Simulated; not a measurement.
A run. Input:

Input:
```yaml
crystal:
  lattice:
    - [7.785209, 0.0, 0.0]
    - [0.0, 7.785209, 0.0]
    - [0.0, 0.0, 29.0]
  periodic: [true, true, false]
  atoms:
    - { symbol: Bi, position: [0.0, 0.0, 0.5] }
    - { symbol: Bi, position: [0.5, 0.5, 0.5] }
    - { symbol: Bi, position: [0.13715, 0.63715, 0.5229103] }
    - { symbol: Bi, position: [0.86285, 0.36285, 0.5229103] }
    - { symbol: Bi, position: [0.36285, 0.13715, 0.4770897] }
    - { symbol: Bi, position: [0.63715, 0.86285, 0.4770897] }
kpoints:
  mp_grid: { grid: [6, 6, 1] }
basis: { xc_grid: 2 }
hamiltonian:
  xc: pbe
  pseudopotentials: { kind: paw }
scf:
  occupations: { method: gaussian, width: 0.1 }
relax:
  f_tol: 0.02
  max_steps: 150
  cell: {}
output:
  eigenvalues: true
```

Output (shortened):

```
Relaxation: its limit of steps is 150 (relax.max_steps)
Pseudopotentials: kind: paw
Pseudopotential: Bi, paw, valence charge 15
Functional definition: PBE
Crystal: 6 atoms, lattice volume = 1757.675 Å³
Basis set: ecut = 420 eV, 34249 PW (Γ), exchange–correlation on 108×108×400 points (8 copies of the dense FFT grid, shifted against one another)
Bands: 54, of which v1, the nominal top of the filled ones, is band 45 counted from 1 (44 counted from 0)
Symmetry: 8 space group operations
Space group: P-421m (ITA 113), of the structure as read, at distance tolerance 1.2e-4 Å
k-points: 10 of 36
Initial wavefunctions: pseudopotential atomic-orbital guess
Eigensolver: davidson
Functional: x = pbe(κ = 0.804, μ = 0.2195149727645171), c = pbe(β = 0.06672455060314922)
all-band conjugate gradients solve this SCF's bands
SCF 1 converged in 7 iterations: F = -74376.290840 eV  dr2 = 1.09e-8
relax step   1: F+E_penalty+E_count = -74376.29083966 eV  Δ(F+E_penalty+E_count) = +0.000e0 eV  max|allowed force component| = 3.113e-1 eV/Å  Δτ_max = 0.0000 Å  P = -0.299 N/m  Ω = 1757.675 Å³  fix = [c, alpha, beta]  reactions: c +0.000 N/m  (7 SCF iters, …
density extrapolation: transplant  |δρ|_rms = 3.418e-3 e/Å³  SAD shift = 9.044e-2 e/Å³
Crystal: 6 atoms, lattice volume = 1736.000 Å³
Basis set: ecut = 420 eV, 33829 PW (Γ), exchange–correlation on 108×108×400 points (8 copies of the dense FFT grid, shifted against one another)
Initial density: handed on by an earlier stage of this run
Initial wavefunctions: those handed on with the density
the search or the solves at the SCF's close seem to have found levels that the self-consistency loop had missed (the run counts 2) …
SCF 2 converged in 8 iterations: F = -74376.465241 eV  dr2 = 1.54e-9
relax step   2: F+E_penalty+E_count = -74376.46524081 eV  Δ(F+E_penalty+E_count) = -1.744e-1 eV  max|allowed force component| = 2.025e-1 eV/Å  Δτ_max = 0.1938 Å  P = -0.366 N/m  Ω = 1736.000 Å³  energy of the carried Pulay correction = +4.753e-4 eV  fix = [c, …
density extrapolation: transplant  |δρ|_rms = 3.653e-3 e/Å³  SAD shift = 9.186e-2 e/Å³
Crystal: 6 atoms, lattice volume = 1700.060 Å³
Basis set: ecut = 420 eV, 33149 PW (Γ), exchange–correlation on 108×108×400 points (8 copies of the dense FFT grid, shifted against one another)
SCF 3 converged in 6 iterations: F = -74376.604689 eV  dr2 = 5.65e-7
relax step   3: F+E_penalty+E_count = -74376.60468886 eV  Δ(F+E_penalty+E_count) = -1.394e-1 eV  max|allowed force component| = 9.882e-2 eV/Å  Δτ_max = 0.1951 Å  P = -0.780 N/m  Ω = 1700.060 Å³  energy of the carried Pulay correction = +1.277e-3 eV  fix = [c, …
density extrapolation: transplant  |δρ|_rms = 3.825e-3 e/Å³  SAD shift = 9.771e-2 e/Å³
Crystal: 6 atoms, lattice volume = 1582.153 Å³
Basis set: ecut = 420 eV, 30985 PW (Γ), exchange–correlation on 108×108×400 points (8 copies of the dense FFT grid, shifted against one another)
SCF 4 converged in 7 iterations: F = -74376.862603 eV  dr2 = 1.30e-7
relax step   4: F+E_penalty+E_count = -74376.86260272 eV  Δ(F+E_penalty+E_count) = -2.579e-1 eV  max|allowed force component| = 2.210e-1 eV/Å  Δτ_max = 0.2000 Å  P = -0.310 N/m  Ω = 1582.153 Å³  energy of the carried Pulay correction = +4.026e-3 eV  fix = [c, …
density extrapolation: transplant  |δρ|_rms = 4.276e-3 e/Å³  SAD shift = 9.653e-2 e/Å³
Crystal: 6 atoms, lattice volume = 1528.083 Å³
Basis set: ecut = 420 eV, 29849 PW (Γ), exchange–correlation on 108×108×400 points (8 copies of the dense FFT grid, shifted against one another)
SCF 5 converged in 7 iterations: F = -74377.057066 eV  dr2 = 2.87e-7
relax step   5: F+E_penalty+E_count = -74377.05706571 eV  Δ(F+E_penalty+E_count) = -1.945e-1 eV  max|allowed force component| = 9.297e-2 eV/Å  Δτ_max = 0.1947 Å  P = -0.634 N/m  Ω = 1528.083 Å³  energy of the carried Pulay correction = +5.354e-3 eV  fix = [c, …
density extrapolation: transplant  |δρ|_rms = 4.614e-3 e/Å³  SAD shift = 1.023e-1 e/Å³
Crystal: 6 atoms, lattice volume = 1429.982 Å³
Basis set: ecut = 420 eV, 28005 PW (Γ), exchange–correlation on 108×108×400 points (8 copies of the dense FFT grid, shifted against one another)
SCF 6 converged in 7 iterations: F = -74377.244289 eV  dr2 = 3.11e-7
relax step   6: F+E_penalty+E_count = -74377.24428863 eV  Δ(F+E_penalty+E_count) = -1.872e-1 eV  max|allowed force component| = 1.066e-1 eV/Å  Δτ_max = 0.2000 Å  P = -0.473 N/m  Ω = 1429.982 Å³  energy of the carried Pulay correction = +7.878e-3 eV  fix = [c, …
density extrapolation: transplant  |δρ|_rms = 5.035e-3 e/Å³  SAD shift = 5.824e-2 e/Å³
Crystal: 6 atoms, lattice volume = 1360.110 Å³
Basis set: ecut = 420 eV, 26685 PW (Γ), exchange–correlation on 108×108×400 points (8 copies of the dense FFT grid, shifted against one another)
SCF 7 converged in 9 iterations: F = -74377.313592 eV  dr2 = 9.29e-10
relax step   7: F+E_penalty+E_count = -74377.31359188 eV  Δ(F+E_penalty+E_count) = -6.930e-2 eV  max|allowed force component| = 1.983e-2 eV/Å  Δτ_max = 0.1107 Å  P = -0.223 N/m  Ω = 1360.110 Å³  energy of the carried Pulay correction = +9.773e-3 eV  fix = [c, …
density extrapolation: transplant  |δρ|_rms = 5.294e-3 e/Å³  SAD shift = 4.397e-2 e/Å³
Crystal: 6 atoms, lattice volume = 1311.685 Å³
Basis set: ecut = 420 eV, 25577 PW (Γ), exchange–correlation on 108×108×400 points (8 copies of the dense FFT grid, shifted against one another)
SCF 8 converged in 7 iterations: F = -74377.331004 eV  dr2 = 6.40e-8
relax step   8: F+E_penalty+E_count = -74377.33100405 eV  Δ(F+E_penalty+E_count) = -1.741e-2 eV  max|allowed force component| = 2.069e-2 eV/Å  Δτ_max = 0.0799 Å  P = +0.000 N/m  Ω = 1311.685 Å³  energy of the carried Pulay correction = +1.114e-2 eV  fix = [c, …
density extrapolation: transplant  |δρ|_rms = 5.442e-3 e/Å³  SAD shift = 2.796e-2 e/Å³
Crystal: 6 atoms, lattice volume = 1292.700 Å³
Basis set: ecut = 420 eV, 25161 PW (Γ), exchange–correlation on 108×108×400 points (8 copies of the dense FFT grid, shifted against one another)
SCF 9 converged in 8 iterations: F = -74377.333603 eV  dr2 = 3.03e-9
relax step   9: F+E_penalty+E_count = -74377.33360271 eV  Δ(F+E_penalty+E_count) = -2.599e-3 eV  max|allowed force component| = 2.142e-2 eV/Å  Δτ_max = 0.0512 Å  P = -0.097 N/m  Ω = 1292.700 Å³  energy of the carried Pulay correction = +1.168e-2 eV  fix = [c, …
density extrapolation: transplant  |δρ|_rms = 5.487e-3 e/Å³  SAD shift = 9.574e-3 e/Å³
Crystal: 6 atoms, lattice volume = 1279.598 Å³
Basis set: ecut = 420 eV, 24961 PW (Γ), exchange–correlation on 108×108×400 points (8 copies of the dense FFT grid, shifted against one another)
SCF 10 converged in 6 iterations: F = -74377.334830 eV  dr2 = 2.82e-8
relax step  10: F+E_penalty+E_count = -74377.33483025 eV  Δ(F+E_penalty+E_count) = -1.228e-3 eV  max|allowed force component| = 2.086e-3 eV/Å  Δτ_max = 0.0165 Å  P = +0.001 N/m  Ω = 1279.598 Å³  energy of the carried Pulay correction = +1.206e-2 eV  fix = [c, …
Crystal: 6 atoms, lattice volume = 1279.598 Å³
Basis set: ecut = 420 eV, 24961 PW (Γ), exchange–correlation on 90×90×400 points (8 copies of the dense FFT grid, shifted against one another)
Initial wavefunctions: pseudopotential atomic-orbital guess (no wavefunctions were taken with the density)
SCF 11 converged in 7 iterations: F = -74377.327692 eV  dr2 = 2.04e-11
relax step  11: F+E_penalty+E_count = -74377.32769214 eV  Δ(F+E_penalty+E_count) = +7.138e-3 eV  max|allowed force component| = 2.240e-3 eV/Å  Δτ_max = 0.0000 Å  P = -0.010 N/m  Ω = 1279.598 Å³  fix = [c, alpha, beta]  reactions: c  0.000 N/m  stress off …
SCF converged after 7 iterations
Free energy (F): -74377.327692 eV
Harris-Foulkes:  -74377.327692 eV  (|F-HF|=1.02e-10)
Internal energy: -74377.285678 eV  (E = F + TS)
E sigma→0 (E₀):  -74377.306685 eV
Entropy (-TS):   -0.042014 eV (-7.002 meV/atom)
Fermi energy:    -3.689028 eV
--- Per-component energies (eV) ---
  E_band       = -1898.496256
  E_kinetic    = 1811.356376
  E_local      = -101644.979646  (includes V_loc(G=0)·N_el)
  E_nonlocal   = 3354.939112
  E_hartree    = 48577.458305
  E_xc         = -902.489665
  E_vxc        = -858.278846  (∫ρ·V_xc dr)
  E_paw        = -63979.223413  (= ΣΔE_a)
  E_vpaw       = -1716.446317  (= ΣTr[D̂ρ^β])
  E_aug_tail   = -0.002622  (compensation charges beyond the density's cutoff)
  E_ewald      = 38405.655876
  E_smearing   = -0.042014  (= −TS)
  E_closure    = 0.000000  (closes the sum)
  Σ components = -74377.327692   (vs F -74377.327692, Δ=0.00e0)
--- Forces (eV/Å), atoms counted from 1 ---
  atom   1  Bi     0.00000000     0.00000000     0.00000000
  atom   2  Bi     0.00000000     0.00000000     0.00000000
  atom   3  Bi     0.00224008     0.00224008     0.00165086
  atom   4  Bi    -0.00224008    -0.00224008     0.00165086
  atom   5  Bi    -0.00224008     0.00224008    -0.00165086
  atom   6  Bi     0.00224008    -0.00224008    -0.00165086
  max |Σ_I F_I| component: 3.05e-16 eV/Å
--- 2D stress c σ (N/m, compression-positive) ---
       -0.010465       0.000000       0.000000
        0.000000      -0.010465       0.000000
        0.000000       0.000000       0.000000
  P = ½ c Tr σ = -0.0105 N/m
  The stress holds the Pulay correction. Without it, at fixed plane waves: P = -0.0243 N/m
  The stress includes an estimate of the error left by incomplete SCF convergence (largest component  0.0000 N/m; it does not cover the PAW one-centre terms).
--- Band table (eV; the first three rows and the last of 10) ---
  k-point 0: bands = ["-27.1414", "-27.1414", "-27.1009", "-27.0949", "-27.0949", "-27.0885", "-27.0765", "-27.0557", "-27.0478", "-27.0257", "-26.9780", "-26.9266", "-26.8623", "-26.8623", "-26.8138", "-26.7999", "-26.7802", "-26.7802", "-26.7766", …
  k-point 1: bands = ["-27.1409", "-27.1387", "-27.1110", "-27.0994", "-27.0886", "-27.0862", "-27.0740", "-27.0568", "-27.0457", "-27.0267", "-26.9734", "-26.9296", "-26.8641", "-26.8633", "-26.8082", "-26.8000", "-26.7840", "-26.7814", "-26.7751", …
  k-point 2: bands = ["-27.1388", "-27.1313", "-27.1233", "-27.1089", "-27.0841", "-27.0834", "-27.0693", "-27.0600", "-27.0406", "-27.0297", "-26.9617", "-26.9370", "-26.8674", "-26.8660", "-26.7991", "-26.7964", "-26.7894", "-26.7838", "-26.7765", …
  k-point 9: bands = ["-27.1332", "-27.1332", "-27.1176", "-27.1176", "-27.0863", "-27.0863", "-27.0680", "-27.0680", "-27.0303", "-27.0303", "-26.9448", "-26.9448", "-26.8712", "-26.8712", "-26.7979", "-26.7979", "-26.7847", "-26.7847", "-26.7651", …
  ° read free of the cell's end (the report's vacuum.weakly_bound_levels)
  band table: 54 of 54 bands, residual norms ≤ 1.0e-3 eV
--- Relaxed structure (10 steps of the walk, 10 accepted, 1 SCFs on fresh bases) ---
  F+E_penalty+E_count = -74377.32769214 eV   max|allowed force component| = 2.240e-3 eV/Å   (the final SCF, on the basis selected at the relaxed cell)
to start a new deck from the relaxed geometry:
  cell:  # Å, volume = 1279.5976 Å³
    - [6.642593998804266, 0.0, 0.0]
    - [0.0, 6.642593998804266, 9.709478298767904e-128]
    - [0.0, 3.616792698362616e-127, 29.0]
  atoms:
    - { symbol: Bi, position: [1.5783294477389648e-19, 0.0, 0.4999999999999999] }
    - { symbol: Bi, position: [0.49999999999999994, 0.49999999999999994, 0.4999999999999999] }
    - { symbol: Bi, position: [0.1590911370587053, 0.6590911370587053, 0.5637120854357239] }
    - { symbol: Bi, position: [0.8409088629412946, 0.3409088629412947, 0.5637120854357239] }
    - { symbol: Bi, position: [0.3409088629412947, 0.15909113705870526, 0.4362879145642759] }
    - { symbol: Bi, position: [0.6590911370587053, 0.8409088629412946, 0.4362879145642759] }
```

Cost: about 16 core-minutes (a rough figure) on shared cores.

Space group P-42_1m. The layer was typed in or built on a layer type; whether it exists free-standing was not checked. The PBE relaxation kept the symmetry of its start; whether a distortion lowers the energy is not shown. Spin–orbit coupling is left out wherever it is not named.

Potentials: the later of the program's two PAW sets.

The program is a plane-wave DFT code.
